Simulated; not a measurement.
CoPdO₂:
```
CELL_PARAMETERS angstrom
      1.40718     0.81244     5.87860
     -1.40718     0.81244     5.87860
      0.00000    -1.62487     5.87860
ATOMIC_POSITIONS crystal
  Pd 0.00000 0.00000 0.00000
  Co 0.50000 0.50000 0.50000
  O  0.11258 0.11258 0.11258
  O  0.88742 0.88742 0.88742
```

Relaxed with PBEsol. Special points in fractions of this cell's reciprocal vectors: Γ (0.000, 0.000, 0.000); T (0.500, 0.500, 0.500); H2 (0.821, 0.179, 0.500); H0 (0.500, -0.179, 0.179); L (0.500, 0.000, 0.000); S0 (0.340, -0.340, 0.000); S2 (0.660, 0.000, 0.340); F (0.500, 0.000, 0.500).

Q: List the band energies nearest the Fermi level at these points for the unnamed program at the PBEsol level (PAW).

A: In eV from the Fermi level; about four levels below and three above (degenerate sets whole), none deeper than 8.9 eV; … stands for higher levels left out; points with the same levels are listed once.

```tsv
k	below	above
Γ	-1.81 -1.81 -1.56 -1.56 -1.05	2.09 2.09 …
T	-1.68 -1.68 -0.87 -0.87 -0.54	1.78 1.78 …
H2	-2.12 -1.33 -1.19 -0.72	0.44 1.30 1.69
L	-1.46 -1.05 -0.77 -0.43	0.75 1.32 1.64
S0	-2.13 -1.34 -1.20 -0.70	0.43 1.31 1.66
F	-1.65 -1.04 -0.84 -0.43	0.13 1.97 2.08
```

Space group R-3m. Symmetry was held in the PBEsol relaxation. The workflow began spin-polarised and lost its moments. No Hubbard U is applied. The compound is a true metal in experiment too, among the best-conducting oxides. Scalar-relativistic: spin–orbit coupling is off unless named, which matters more the heavier the elements.

Potentials: the later of the program's two PAW sets.
